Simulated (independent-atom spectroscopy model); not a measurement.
# Si₂W: X-ray fluorescence

Material: Si₂W, density 9.808 g/cm³ (from a cell in the Crystallography Open Database). Calculated with the Sherman equation for a thick sample under monochromatic light: primary fluorescence only, ideal detector. Only a fixed set of main lines is modelled (Kα, Kβ; from Sc Lℓ, Lη, Lα, Lβ1-4,6,15, Lγ1-3; from Gd Mα and Mβ, which are rough), and Siegbahn partners within 80 eV are merged at their weighted mean. Lines under 1 keV or 0.3 % are left out.

Conditions: 59.54 keV photons, incidence 90°, take-off 30° from the surface.

| energy (keV) | assignment | relative intensity | depth (μm) |
| --- | --- | --- | --- |
| 1.773 | W Mα1,2 | 2.6 | 0.53 |
| 1.834 | W Mβ | 0.59 | 0.35 |
| 7.387 | W Lℓ | 3.4 | 2.8 |
| 8.391 | W Lα1,2 | 99.4 | 3.9 |
| 8.724 | W Lη | 2.1 | 4.3 |
| 9.525 | W Lβ4 | 27.3 | 5.4 |
| 9.612 | W Lβ6 | 1.6 | 5.5 |
| 9.672 | W Lβ1 | 100.0 | 5.6 |
| 9.819 | W Lβ3 | 37.0 | 5.8 |
| 9.960 | W Lβ2,15 | 27.2 | 6.0 |
| 11.285 | W Lγ1 | 11.7 | 3.5 |
| 11.646 | W Lγ2,3 | 8.2 | 2.8 |

The depth is the 1/e sampling depth of each line in this geometry.

No peak is listed for Si: its lines are not excited, lie outside the range or fall under the cut.
